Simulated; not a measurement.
Sensitivity of the gradients in InAs with Sb replacing As to the input

Cell: a supercell of InAs (zinc blende type, F-43m) built from a COD entry (the entry's cell lengths or inner coordinates differ somewhat from later room-temperature determinations), with all atoms left at the host's positions.

Space group F-43m (No. 216); a = 18.1080 Å.

| site | Wyckoff | site symmetry | x | y | z |
| --- | --- | --- | --- | --- | --- |
| In1 | 16e | .3m | 0.4167 | 0.0833 | 0.4167 |
| In3 | 24g | 2.mm | 0.7500 | 0.0833 | 0.7500 |
| In5 | 48h | ..m | 0.7500 | 0.9167 | 0.5833 |
| In14 | 4d | -43m | 0.7500 | 0.7500 | 0.7500 |
| In18 | 16e | .3m | 0.0833 | 0.5833 | 0.9167 |
| Sb | 4a | -43m | 0.5000 | 0.0000 | 0.5000 |
| As29 | 48h | ..m | 0.6667 | 0.0000 | 0.6667 |
| As32 | 16e | .3m | 0.8333 | 0.8333 | 0.6667 |
| As36 | 16e | .3m | 0.1667 | 0.6667 | 0.8333 |
| As42 | 24f | 2.mm | 0.0000 | 0.6667 | 0.0000 |

One atom of each set is listed; the run and its k-mesh use a cell of 54 atoms with edges of 12.80, 12.80, 12.80 Å.

Reference run. The numbers come from a DFT calculation (PBE, plane waves and PAW, scalar-relativistic, 420 eV cutoff, Γ-centred 2×2×2 k-points, Fermi–Dirac smearing 0.01 eV).

Task: The input is changed as follows: `scf.lower_state_search`: not typed → standard; `scf.occupations.method`: fermi_dirac → methfessel_paxton; `scf.occupations.width`: 0.01 → 0.05. What happens to V_zz (10²¹ V/m²) and η?

Result: 

| site | V_zz reference | η reference | V_zz changed | η changed |
| --- | --- | --- | --- | --- |
| In1 | -4.03 | 0.00 | -4.03 | 0.00 |
| In3 | 0.048 | 0.01 | 0.048 | 0.01 |
| In5 | 0.049 | 0.51 | 0.049 | 0.51 |
| Sb | 0.00 | – | 0.00 | – |
| As29 | -0.35 | 0.19 | -0.35 | 0.19 |
| As32 | -0.043 | 0.00 | -0.043 | 0.00 |
| As42 | -0.029 | 0.72 | -0.030 | 0.72 |

No V_zz moves by more than 0.01. Other sites with |V_zz| of 0.02 or less aren't listed. SCF iterations: 8 and 7.

On the reference run: The run isn't spin-polarised, and a state with spin may lie lower. The defect repeats with the cell of 54 atoms, so it feels its images: sites between two images don't show the values beside a lone defect, and zeros or small values of η there can come from the images' arrangement. The defect cell has no gap above 0.1 eV on its mesh, so the values can hang on the smearing and the k-mesh. Without spin–orbit coupling (the program notes it for In and Sb) the gradients can shift by some per cent, and by up to a factor of two, as the program warns. The neighbours have not yet relaxed around the defect (largest force 1.4 eV/Å), so a real crystal will differ.

Time and hardware: of two timed runs behind this (inputs of 54 atoms), the shorter needed 46 s of wall time and the longer 50 s, on 4 threads of AMD EPYC 9R14 (Zen 4). Launch command: `dft run input.yaml --threads 4 --pin off --max-ram 10240MiB --backend cpu --events-out ev --progress --plain --runs-dir out`. The machines were shared, and the program was a development build.
